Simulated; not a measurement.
**Settings and field gradients in Hg3Te2Br2**

Cell: a structure deposited in the COD, ions relaxed with PBE at fixed cell.

```cif
data_Hg3Te2Br2
_symmetry_space_group_name_H-M 'I2_13'
_symmetry_Int_Tables_number 199
_cell_length_a 9.5400
_cell_length_b 9.5400
_cell_length_c 9.5400
_cell_angle_alpha 90.000
_cell_angle_beta 90.000
_cell_angle_gamma 90.000
loop_
_atom_site_label
_atom_site_type_symbol
_atom_site_symmetry_multiplicity
_atom_site_Wyckoff_symbol
_atom_site_fract_x
_atom_site_fract_y
_atom_site_fract_z
Hg Hg 12 b 0.3131 0.0000 0.2500
Te Te 8 a 0.2815 0.2815 0.2815
Br Br 8 a 0.0180 0.0180 0.0180
```

One atom of each set is listed; the run and its k-mesh use a cell of 14 atoms with edges of 8.26, 8.26, 8.26 Å.

Reference run. All values are calculated (DFT, PBE, plane waves and PAW, scalar-relativistic, 420 eV cutoff, Γ-centred 4×4×4 k-points, Fermi–Dirac smearing 0.02 eV), not measured.

It gives V_zz (10²¹ V/m²) Hg -40.3 (η 0.31), Te -10.74 (η 0.00), Br -9.45 (η 0.00). Each of these runs changes the input as listed (caps on SCF iterations aside):

A. basis.ecutwfc: not typed → 600 eV; kpoints.mp_grid.grid: [4, 4, 4] → [3, 3, 3]
B. kpoints.mp_grid.shift: not typed → [0.5, 0.5, 0.5]; kpoints.mp_grid.grid: [4, 4, 4] → [2, 2, 2]
C. basis.ecutwfc: not typed → 800 eV
D. scf.algorithm: not typed → direct_min

(1) How does each run end, and how far do the gradients move?

Results:

(1) 

| run | Hg V_zz (η) | Te V_zz (η) | Br V_zz (η) | largest change of a gradient tensor, all atoms | note |
| --- | --- | --- | --- | --- | --- |
| A | -40.3 (0.31) | -10.68 (0.00) | -9.36 (0.00) | 0.09 | converged; mesh coarser than the reference's |
| B | -41.3 (0.30) | -11.39 (0.00) | -10.10 (0.00) | 1.07 | converged; mesh coarser than the reference's |
| C | -40.2 (0.31) | -10.74 (0.00) | -9.45 (0.00) | 0.10 | converged |
| D | -40.3 (0.31) | -10.74 (0.00) | -9.45 (0.00) | 0.00 | converged |

Run B moves them most, on Hg (V_zz from -40.3 to -41.3); against its own size the tensor moves most on Br among sites above 0.3 (by 0.65, V_zz from -9.45 to -10.10).


Run B changes kpoints.mp_grid.shift, kpoints.mp_grid.grid together, so the table can't tell their shares apart.

On the reference run: Spin–orbit coupling is left out, which by the program's warning shifts gradients at and beside Hg by some per cent, and by up to a factor of two.

Cost: 5 timed runs behind this (inputs of 14 atoms) needed 23 s to 4 min of wall time each (median 2.6 min), on one thread of Arm Neoverse V1. Launch command: `dft run input.yaml --threads 1 --pin off --max-ram 3072MiB --backend cpu --events-out ev --progress --plain --runs-dir out`. The hosts were shared, so the times are rough. The program was a development build.
